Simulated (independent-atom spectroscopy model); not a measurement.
## Electron backscattering and penetration of NdAsRuO

Material: NdAsRuO, density 7.847 g/cm³ (from a DFT-relaxed cell). Monte Carlo simulation with 6000 electron tracks, free-atom Dirac elastic cross sections and the Joy-Luo stopping power; no straggling, secondaries or channelling.

Beam tilt 60° from the normal.

```
beam (keV)  backscatter coefficient  mean exit energy / beam energy  depth holding 99 % of tracks (nm)  median deposition depth (nm)  radius holding 90 % of exits (nm)
         7                     0.54                            0.78                                210                            51                                120
        10                     0.55                            0.79                                350                            91                                210
        20                     0.57                            0.81                               1100                           290                                630
```

Run: 1.1 s of CPU time on 1 thread of Intel(R) Xeon(R) Processor @ 2.60GHz (shared host), peak memory 0.87 GiB.
